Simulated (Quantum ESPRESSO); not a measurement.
MgS (changed cell): field gradients at the nuclei

```
MgS
1.0
    4.03462     0.00000     0.00000
   -2.01731     3.49408     0.00000
    0.00000     0.00000     6.43229
Mg S
2 2
Direct
  0.66667   0.33333   0.49575
  0.33333   0.66667   0.99575
  0.33333   0.66667   0.37302
  0.66667   0.33333   0.87302
```
The cell was made here from a computed Materials Project entry: S3 and its equivalents moved by 0.04 Å along (0.00, 0.00, -1.00), space group kept. The parent is MgS in P6₃mc; whether this form has been observed was not checked. Stability against distortions was not tested.

Computed: field gradients by the PAW reconstruction of the field gradient on a scalar-relativistic PBE ground state (a modified build of Quantum ESPRESSO, JTH datasets), 20 Ha, k-mesh 6×6×4 through Γ.

| site | site symmetry | Vzz (10²¹ V/m²) | η_Q | ∣C_Q∣ (MHz) |
|---|---|---|---|---|
| Mg (atoms 1, 2) | 3m | under 0.2 | – | under 0.94 (²⁵Mg) |
| S (atoms 3, 4) | 3m | -0.27 | 0.00 | 0.45 (³³S) |

Quadrupole moments taken as inputs (sizes, barn, from the tables of PySCF and pymatgen): ²⁵Mg 0.199, ³³S 0.0678.

Principal values are ordered |Vxx| ≤ |Vyy| ≤ |Vzz|, η = (Vxx − Vyy)/Vzz, and C_Q = eQVzz/h is given by its size. Cores are frozen. Against all-electron runs on small test molecules, this scheme's |Vzz| missed by −3 % on S. The structure is static (0 K, no zero-point motion).
